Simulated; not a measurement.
## MnCl2, settings compared

Run with:

```bash
dft run input.yaml --threads 1 --pin off --max-ram 2560MiB --backend cpu --events-out ev --progress --plain --runs-dir out
```

The input file (plane waves):

```yaml
crystal:
  lattice:
    - [5.984775, 0.0, 0.0]
    - [0.0, 5.984775, 0.0]
    - [0.0, 0.0, 4.06472]
  atoms:
    - { symbol: Mn, position: [0.0, 0.0, 0.0] }
    - { symbol: Mn, position: [0.5, 0.5, 0.5] }
    - { symbol: Cl, position: [0.305, 0.305, 0.0] }
    - { symbol: Cl, position: [0.195, 0.805, 0.5] }
    - { symbol: Cl, position: [0.695, 0.695, 0.0] }
    - { symbol: Cl, position: [0.805, 0.195, 0.5] }
  symmetry: { tolerance: 0.0003 }
kpoints:
  mp_grid: { grid: [3, 3, 5], shift: [0, 0, 0] }
magnetization:
  spin_polarized: false
scf:
  occupations: { method: fermi_dirac }
hamiltonian:
  pseudopotentials: { kind: paw }
  xc: r2scan
basis:
  ecutwfc: 500
output:
  forces: true
  stress: true
  eigenvalues: true
```

Origin of the cell: a known structure type with other elements, at an estimated volume, so it need not be a known compound.

The smearing width isn't typed, so it takes its default of 0.1 eV.

Output of this run (shortened):

```
Pseudopotentials: kind: paw
Pseudopotential: Mn, paw, valence charge 15, recommended cutoff 500 eV (meta_gga), Mn.paw
Pseudopotential: Cl, paw, valence charge 7, recommended cutoff 500 eV (meta_gga), Cl.paw
Functional definition: r2SCAN
  exchange = r2scan_x(k0 = k0, k1 = k1, a1 = a1)
  correlation = r2scan_c
Crystal: 6 atoms, lattice volume = 145.588 Å³
Basis set: ecut = 500 eV, 3675 PW (Γ), exchange–correlation on 180×180×120 points (64 copies of the dense FFT grid, shifted against one another)
Bands: 35, of which v1, the nominal top of the filled ones, is band 29 counted from 1 (28 counted from 0)
Symmetry: 16 space group operations
Space group: P42/mnm (ITA 136), of the structure as read, at distance tolerance 1.6e-3 Å
[… 7 lines left out …]
Initial density: superposition of atomic densities (neutral atoms: chi_scale 0, normalization atom), corrected by the library's trained network
Functional: x = r2scan, c = r2scan; τ floored in thin density (d = 2e-4 eV/Å³)
SCF iter   1: F=—  HF=-12143.135398 eV  Δρ=1.87e-2  dr2=1.57e-1  dr2_τ=1.46e-1
SCF iter   2: F=—  HF=-12143.347615 eV  Δρ=7.58e-3  dr2=3.23e-2  dr2_τ=1.23e-3
SCF iter   3: F=—  HF=-12143.349770 eV  Δρ=9.58e-3  dr2=3.82e-2  dr2_τ=1.53e-3
SCF iter   4: F=—  HF=-12143.342627 eV  Δρ=3.37e-3  dr2=6.45e-3  dr2_τ=1.65e-4
SCF iter   5: F=—  HF=-12143.341677 eV  Δρ=1.51e-3  dr2=1.71e-3  dr2_τ=4.45e-5
SCF iter   6: F=—  HF=-12143.341967 eV  Δρ=5.42e-4  dr2=1.97e-4  dr2_τ=1.14e-5
SCF iter   7: F=—  HF=-12143.341961 eV  Δρ=9.17e-5  dr2=7.04e-6  dr2_τ=3.54e-7
SCF iter   8: F=—  HF=-12143.341945 eV  Δρ=3.66e-5  dr2=6.46e-7  dr2_τ=2.61e-8
SCF iter   9: F=-12143.341946 eV  HF=-12143.341946 eV  Δρ=6.85e-6  dr2=5.53e-8  dr2_τ=1.11e-9
SCF 1 converged in 9 iterations: F = -12143.341946 eV  dr2 = 5.53e-8
SCF converged after 9 iterations
Free energy (F): -12143.341946 eV
Harris-Foulkes:  -12143.341946 eV  (|F-HF|=4.10e-8)
Internal energy: -12142.962268 eV  (E = F + TS)
E sigma→0 (E₀):  -12143.152107 eV
Entropy (-TS):   -0.379677 eV (-63.280 meV/atom)
Fermi energy:    4.186596 eV
--- Per-component energies (eV) ---
  E_band       = -893.469738
  E_kinetic    = 1235.846166
  E_local      = -6749.109744  (includes V_loc(G=0)·N_el)
  E_nonlocal   = 613.479513
  E_hartree    = 2711.886334
  E_xc         = -623.355320
  E_vxc        = -842.235262  (∫ρ·V_xc dr)
  E_paw        = -5294.872776  (= ΣΔE_a)
  E_vpaw       = -623.794450  (= ΣTr[D̂ρ^β])
  E_aug_tail   = 0.000133  (compensation charges beyond the density's cutoff)
  E_vtau       = 48.551371  (kinetic-family band-sum trace: ∫τ·v_τ [+ j·A + Jᵃ·Aᵃ] dr)
  E_ewald      = -4035.724861
  E_core_change = -1.111713  (= ΣΔE_core)
  E_smearing   = -0.379677  (= −TS)
  Σ components = -12143.341946   (vs F -12143.341946, Δ=0.00e0)
--- Forces (eV/Å), atoms counted from 1 ---
  atom   1  Mn     0.000000    -0.000000     0.000000
  atom   2  Mn     0.000000     0.000000     0.000000
  atom   3  Cl     0.096902     0.096902     0.000000
  atom   4  Cl    -0.096902     0.096902     0.000000
  atom   5  Cl    -0.096902    -0.096902     0.000000
  atom   6  Cl     0.096902    -0.096902     0.000000
  max |Σ_I F_I| component: 1.39e-17 eV/Å
--- Stress (GPa, compression-positive) ---
      -11.288584       0.000000       0.000000
        0.000000     -11.288584       0.000000
        0.000000       0.000000     -15.621399
  P = ⅓ Tr σ = -12.7329 GPa (-127.329 kbar)
```

The same input was run again with these changes:

1. `hamiltonian.hubbard` default → { sites: [{ species: Mn, l: d, u_eff: 2.0 }], double_counting: fll }; `scf.convergence.dr2_threshold` default → 1.0e-05
2. `basis.ecutwfc` 500 → "700 eV"; `basis.xc_grid` default → 3
3. `hamiltonian.hubbard` default → { sites: [{ species: Mn, l: d, u_eff: 6.0 }], double_counting: fll }
4. `scf.lower_state_search` default → "off"

| run | end | SCF iterations | P (GPa) | max force component (eV/Å) | gap on mesh (eV) | moment (μB) | ΔE(σ→0) (meV/atom) |
| --- | --- | --- | --- | --- | --- | --- | --- |
| base | converged | 9 | -12.73 | 0.097 | none | – | 0 |
| 1 | converged | 15 | -11.18 | 0.057 | none | – | – |
| 2 | converged | 10 | -12.73 | 0.097 | none | – | -1.18 |
| 3 | converged | 18 | -8.72 | 0.031 | none | – | – |
| 4 | converged | 9 | -12.73 | 0.097 | none | – | 0.00 |

Energies are compared only where functional, datasets, charge and starting cell are the same.

Not properties of the system: run 1 (too coarse or loose: `scf.convergence.dr2_threshold` = 1.0e-05).

Caveats of the base run: no spin polarisation, so a magnetic state may lie lower; the k mesh is coarse if the cell is a metal.

Run 1: the SCF threshold is loose for forces.

The base run took 11 s on 1 thread of Arm Neoverse V1, on a shared host, peak memory 0.65 GiB, from the program's own first density.
